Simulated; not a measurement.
Input:

Input:
```yaml
crystal:
  lattice:
    - [5.504407, 0.0, 0.0]
    - [0.0, 5.504407, 0.0]
    - [0.0, 0.0, 28.0]
  periodic: [true, true, false]
  atoms:
    - { symbol: Si, position: [0.7928932, 0.5, 0.5146571] }
    - { symbol: Si, position: [0.2071068, 0.5, 0.5146571] }
    - { symbol: Si, position: [0.5, 0.7928932, 0.4853429] }
    - { symbol: Si, position: [0.5, 0.2071068, 0.4853429] }
kpoints:
  mp_grid: { grid: [6, 6, 1] }
hamiltonian:
  xc: r2scan
  dispersion: d4
  pseudopotentials: { kind: paw }
scf:
  occupations: { method: gaussian, width: 0.05 }
relax:
  f_tol: 0.02
  max_steps: 150
  cell: {}
output:
  eigenvalues: true
```

Output (shortened):

```
Pseudopotential: Si, paw, valence charge 4
Functional definition: r2SCAN
Crystal: 4 atoms, lattice volume = 848.358 Å³
Basis set: ecut = 500 eV, 21499 PW (Γ), exchange–correlation on 180×180×864 points (64 copies of the dense FFT grid, shifted against one another)
Bands: 12, of which v1, the nominal top of the filled ones, is band 8 counted from 1 (7 counted from 0)
Symmetry: 8 space group operations
Space group: P-4m2 (ITA 115), of the structure as read, at distance tolerance 9.5e-5 Å
k-points: 10 of 36
SCF 1 converged in 7 iterations: F = -2551.690291 eV  dr2 = 6.86e-8
relax step   1: F+E_penalty+E_count = -2551.69029075 eV  Δ(F+E_penalty+E_count) = +0.000e0 eV  max|allowed force component| = 1.339e0 eV/Å  Δτ_max = 0.0000 Å  P = -2.398 N/m  Ω = 848.358 Å³  fix = [c, alpha, beta]  reactions: c +0.000 N/m  (7 SCF iters, dr2 …
Crystal: 4 atoms, lattice volume = 848.358 Å³
the last iteration of the SCF fills more bands at one k-point than at another …
SCF 2 converged in 6 iterations: F = -2552.408287 eV  dr2 = 3.20e-7
relax step   2: F+E_penalty+E_count = -2552.40828683 eV  Δ(F+E_penalty+E_count) = -7.180e-1 eV  max|allowed force component| = 5.184e-1 eV/Å  Δτ_max = 0.1997 Å  P = -2.013 N/m  Ω = 848.358 Å³  energy of the carried Pulay correction = +9.618e-10 eV  fix = [c, …
Crystal: 4 atoms, lattice volume = 817.879 Å³
Basis set: ecut = 500 eV, 20651 PW (Γ), exchange–correlation on 180×180×864 points (64 copies of the dense FFT grid, shifted against one another)
the last iteration of the SCF fills more bands at one k-point than at another …
SCF 3 converged in 6 iterations: F = -2552.629115 eV  dr2 = 2.24e-8
relax step   3: F+E_penalty+E_count = -2552.62911475 eV  Δ(F+E_penalty+E_count) = -2.208e-1 eV  max|allowed force component| = 1.651e-1 eV/Å  Δτ_max = 0.1117 Å  P = -0.080 N/m  Ω = 817.879 Å³  energy of the carried Pulay correction = +1.328e-4 eV  fix = [c, …
Crystal: 4 atoms, lattice volume = 819.333 Å³
Basis set: ecut = 500 eV, 20715 PW (Γ), exchange–correlation on 180×180×864 points (64 copies of the dense FFT grid, shifted against one another)
SCF 4 converged in 6 iterations: F = -2552.660325 eV  dr2 = 2.80e-7
relax step   4: F+E_penalty+E_count = -2552.66032455 eV  Δ(F+E_penalty+E_count) = -3.121e-2 eV  max|allowed force component| = 1.369e-2 eV/Å  Δτ_max = 0.1082 Å  P = -0.093 N/m  Ω = 819.333 Å³  energy of the carried Pulay correction = +1.264e-4 eV  fix = [c, …
Crystal: 4 atoms, lattice volume = 816.814 Å³
Basis set: ecut = 500 eV, 20595 PW (Γ), exchange–correlation on 180×180×864 points (64 copies of the dense FFT grid, shifted against one another)
SCF 5 converged in 6 iterations: F = -2552.660616 eV  dr2 = 2.36e-9
relax step   5: F+E_penalty+E_count = -2552.66061624 eV  Δ(F+E_penalty+E_count) = -2.917e-4 eV  max|allowed force component| = 1.111e-2 eV/Å  Δτ_max = 0.0111 Å  P = +0.075 N/m  Ω = 816.814 Å³  energy of the carried Pulay correction = +1.375e-4 eV  fix = [c, …
Crystal: 4 atoms, lattice volume = 817.913 Å³
SCF 6 converged in 5 iterations: F = -2552.660727 eV  dr2 = 3.51e-9
relax step   6: F+E_penalty+E_count = -2552.66072728 eV  Δ(F+E_penalty+E_count) = -1.110e-4 eV  max|allowed force component| = 2.902e-4 eV/Å  Δτ_max = 0.0021 Å  P = +0.002 N/m  Ω = 817.913 Å³  energy of the carried Pulay correction = +1.327e-4 eV  fix = [c, …
Crystal: 4 atoms, lattice volume = 817.913 Å³
Basis set: ecut = 500 eV, 20651 PW (Γ), exchange–correlation on 160×160×864 points (64 copies of the dense FFT grid, shifted against one another)
SCF 7 converged in 5 iterations: F = -2552.660586 eV  dr2 = 1.10e-11
relax step   7: F+E_penalty+E_count = -2552.66058637 eV  Δ(F+E_penalty+E_count) = +1.409e-4 eV  max|allowed force component| = 2.919e-4 eV/Å  Δτ_max = 0.0000 Å  P = +0.002 N/m  Ω = 817.913 Å³  fix = [c, alpha, beta]  reactions: c +0.000 N/m  stress off target …
SCF converged after 5 iterations
Stability not checked: this state was not tested for a lower state beside it, because too few of the mixer's solves of this state at the end of the SCF gave a …
Free energy (F): -2552.660586 eV
Harris-Foulkes:  -2552.660586 eV  (|F-HF|=6.37e-11)
Internal energy: -2552.657410 eV  (E = F + TS)
E sigma→0 (E₀):  -2552.658998 eV
Entropy (-TS):   -0.003177 eV (-0.794 meV/atom)
Fermi energy:    -4.805171 eV
--- Per-component energies (eV) ---
  E_band       = -162.059907
  E_kinetic    = 157.142707
  E_local      = -5159.258253  (includes V_loc(G=0)·N_el)
  E_nonlocal   = 100.532623
  E_hartree    = 2467.586013
  E_xc         = -202.002838
  E_vxc        = -194.439845  (∫ρ·V_xc dr)
  E_paw        = -2077.862866  (= ΣΔE_a)
  E_vpaw       = -9.769229  (= ΣTr[D̂ρ^β])
  E_aug_tail   = 0.000018  (compensation charges beyond the density's cutoff)
  E_vtau       = 8.559909  (kinetic-family band-sum trace: ∫τ·v_τ [+ j·A + Jᵃ·Aᵃ] dr)
  E_ewald      = 2161.728095
  E_disp       = -0.217178  (pairwise vdW)
  E_core_change = -0.305732  (= ΣΔE_core)
  E_smearing   = -0.003177  (= −TS)
  E_closure    =  0.000000  (closes the sum)
  Σ components = -2552.660586   (vs F -2552.660586, Δ=0.00e0)
--- Forces (eV/Å), atoms counted from 1 ---
  atom   1  Si    -0.00020844     0.00000000    -0.00029185
  atom   2  Si     0.00020844     0.00000000    -0.00029185
  atom   3  Si     0.00000000    -0.00020844     0.00029185
  atom   4  Si     0.00000000     0.00020844     0.00029185
  max |Σ_I F_I| component: 0.0 eV/Å
--- 2D stress c σ (N/m, compression-positive) ---
        0.001965       0.000000       0.000000
        0.000000       0.001965       0.000000
        0.000000       0.000000       0.000000
  P = ½ c Tr σ = 0.0020 N/m
--- Band table (eV; the first three rows and the last of 10) ---
  k-point 0: bands = ["-16.7940", "-12.4511", "-11.3118", "-11.3118", "-10.2195", "-7.9712", "-6.6090", "-3.8752", "-3.1065", "-3.1065", "-2.9303", "-2.9303"]
  k-point 1: bands = ["-16.6922", "-13.0891", "-11.2748", "-11.2543", "-9.4188", "-7.8619", "-6.9964", "-4.5557", "-3.3752", "-2.8860", "-2.5216", "-2.4115"]
  k-point 2: bands = ["-16.4346", "-13.9757", "-11.2396", "-11.1260", "-8.0776", "-7.6013", "-7.5733", "-5.4579", "-3.6399", "-2.7907", "-2.1797", "-1.6519"]
  k-point 9: bands = ["-15.4808", "-14.2913", "-14.2913", "-8.9278", "-6.8288", "-6.8288", "-6.3885", "-5.7772", "-5.7772", "-3.1755", "-2.8160", "-1.3474"]
--- Relaxed structure (6 steps of the walk, 6 accepted, 1 SCFs on fresh bases) ---
  F+E_penalty+E_count = -2552.66058637 eV   max|allowed force component| = 2.919e-4 eV/Å   (the final SCF, on the basis selected at the relaxed cell)
  cell:  # Å, volume = 817.9128 Å³
    - [5.404735899056661, 0.0, 1.7112915139298388e-127]
    - [0.0, 5.404735899056661, 0.0]
    - [8.705054402778627e-127, 0.0, 28.0]
  atoms:
    - { symbol: Si, position: [0.7956051434041821, 0.49999999999999994, 0.5000067464468044] }
    - { symbol: Si, position: [0.20439485659581783, 0.49999999999999994, 0.5000067464468044] }
    - { symbol: Si, position: [0.49999999999999994, 0.7956051434041821, 0.4999932535531955] }
    - { symbol: Si, position: [0.49999999999999994, 0.20439485659581783, 0.4999932535531955] }
```

Cost: very roughly 4 core-minutes on shared cores.

Space group after relaxation: P4/mmm. The layer was typed in or built on a layer type; whether it exists free-standing was not checked. It started buckled and relaxed to flat, though the starting symmetry (P-4m2) allows buckling. Symmetry was held in the r²SCAN+D4 relaxation; its stability against distortions is not shown here.

Potentials: the later of the program's two PAW sets.

The program is a plane-wave DFT code.
